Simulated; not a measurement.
Sb in I4₁32

Space group I4₁32 (No. 214); a = b = c = 8.0936 Å, α = β = γ = 90.00°

```json
[
 {"atom": "Sb", "site": "8a", "symmetry": ".32", "x": "0.1250", "y": "0.1250", "z": "0.1250"}
]
```

The cell is strained by -3 % along [010]; perpendicular directions and fractional coordinates are kept.

Q: Give the symmetry of the changed crystal and its independent sites.

A: Tetragonal, point group 422 (order 8, from 24), Pearson symbol tI8. Geometry alone; nothing is said of energy. Sites in one of the equivalent settings:

Space group I4₁22 (No. 98); a = b = 8.0936 Å, c = 7.8508 Å, α = β = γ = 90.00°

| atom | site | symmetry | x | y | z |
|---|---|---|---|---|---|
| Sb | 8e | ..2 | 0.1250 | 0.6250 | 0.2500 |

Cell and atoms are relaxed ones (PBE, not spin-polarised, no dispersion term). These elements were put into this structure type; it need not be a real phase. Analysis: spglib and pymatgen, 0.01 Å.
